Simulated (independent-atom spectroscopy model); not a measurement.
## Angle-resolved photoemission from 0.73 nm Cu on Si

Calculated: angle-resolved photoelectron peak ratio of a uniform film on a substrate, with effective attenuation lengths from TPP-2M inelastic mean free paths (nominal band gaps) corrected for elastic scattering by the single-scattering albedo, Dirac-Hartree-Slater cross sections, magic-angle geometry in the dipole approximation. Angles are from the surface normal. Film Cu (8.17 g/cm³) on Si (2.33 g/cm³), photon energy 1486.7 eV, peaks Cu 2p3/2 (film) and Si 2s (substrate).

Attenuation lengths: 0.783 nm for the film peak in the film, 1.64 nm for the substrate peak in the film and 2.75 nm in the substrate.

The ratio is R = R∞·[1 − exp(−d/(L_f cos θ))]/exp(−d/(L_s cos θ)), with L_f and L_s the first two lengths and R∞ = 7.687 the ratio of the bulk signals, which holds the third.

```
emission angle (°)  film/substrate ratio
                 0                  7.28
                10                  7.40
                20                  7.78
                30                  8.48
                40                  9.69
                45                  10.6
                50                  11.8
                55                  13.4
```
